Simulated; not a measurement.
BaO₂ (MoSi2 or CaC2 type, space group No. 139) at seven volumes, PBEsol (plane waves, PAW), shape and atoms relaxed at each. One row is withheld.

```csv
V (Å³/atom),P (GPa),gap on the k-mesh (eV)
14.588,9.40,2.02
15.069,5.70,2.04
15.550,2.59,2.05
16.031,-0.01,2.06
16.512,-2.18,2.08
16.993,?,?
17.474,-5.41,2.11
```

**Question.** Fit the shown pressures and predict the withheld one.

**Answer.** Third-order Birch–Murnaghan: P = (3/2)B₀(x^(7/2) − x^(5/2))[1 + (3/4)(B′ − 4)(x − 1)] with x = (V₀/V)^(2/3). Least squares on the six rows gives V₀ = 16.030 Å³/atom, B₀ = 78.40 GPa, B′ = 5.13. At V = 16.993, x = 0.9619 and P = -3.94 GPa. The run itself gave -3.97 GPa.

**Question.** Do the same for the gap.

**Answer.** A parabola in y = ln(V/V₀) gives E_g = 2.06 + (0.5)y + (0)y² eV; at y = 0.0583 that is 2.09 eV. The run gave 2.09 eV.

Space group I4/mmm (MoSi2 or CaC2 type). The workflow started from a Materials Project entry (that database holds measured and hypothetical structures alike); the Crystallography Open Database files this formula in space group No. 139, but the cells were not matched. Whether it is the stable phase at ambient conditions was not checked. The cell was relaxed with PBEsol under the symmetry of its start; whether a distortion lowers the energy is not shown. Scalar-relativistic: spin–orbit coupling is off unless named, which matters more the heavier the elements.

Potentials: the later of the program's two PAW sets.
